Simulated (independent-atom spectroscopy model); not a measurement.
X-ray reflectivity of NiO / Si

Simulated: specular X-ray reflectivity by Parratt recursion with Névot-Croce roughness and Henke factors; no beam divergence or background; θ is the grazing angle of incidence, not 2θ. Photon energy 17479.3 eV; layers from the top.

```csv
layer,density (g/cm³),thickness (nm),roughness of its top (nm)
NiO,6.52,3.1,0.55
Si,2.33,substrate,0.36
```

| θ (°) | log₁₀ R |
| --- | --- |
| 0.1 | -0.04 |
| 0.15 | -0.79 |
| 0.2 | -1.15 |
| 0.25 | -1.46 |
| 0.3 | -1.75 |
| 0.35 | -2.04 |
| 0.4 | -2.34 |
| 0.45 | -2.67 |
| 0.5 | -3.05 |
| 0.55 | -3.50 |
| 0.6 | -4.10 |
| 0.65 | -5.13 |
| 0.7 | -5.58 |
| 0.75 | -4.78 |
| 0.8 | -4.54 |
| 0.85 | -4.48 |
| 0.9 | -4.51 |
| 0.95 | -4.60 |
| 1 | -4.75 |
| 1.05 | -4.95 |
| 1.1 | -5.19 |
| 1.15 | -5.49 |
| 1.2 | -5.83 |
| 1.25 | -6.19 |
| 1.3 | -6.46 |
| 1.35 | -6.54 |
| 1.4 | -6.52 |
| 1.45 | -6.51 |
| 1.5 | -6.54 |
| 1.55 | -6.62 |
| 1.6 | -6.74 |
| 1.65 | -6.88 |
| 1.7 | -7.05 |
| 1.75 | -7.24 |
| 1.8 | -7.43 |
| 1.85 | -7.62 |
| 1.9 | -7.79 |
| 1.95 | -7.95 |
| 2 | -8.09 |
| 2.05 | -8.22 |
| 2.1 | -8.36 |
| 2.15 | -8.50 |
| 2.2 | -8.64 |
| 2.25 | -8.80 |
| 2.3 | -8.96 |

The reflectivity stays below one half from 0.15° on. Away from its ends the grid shows 2 minima deeper than 0.02 in log₁₀ R, and log₁₀ R is -9.0 at 2.3°.
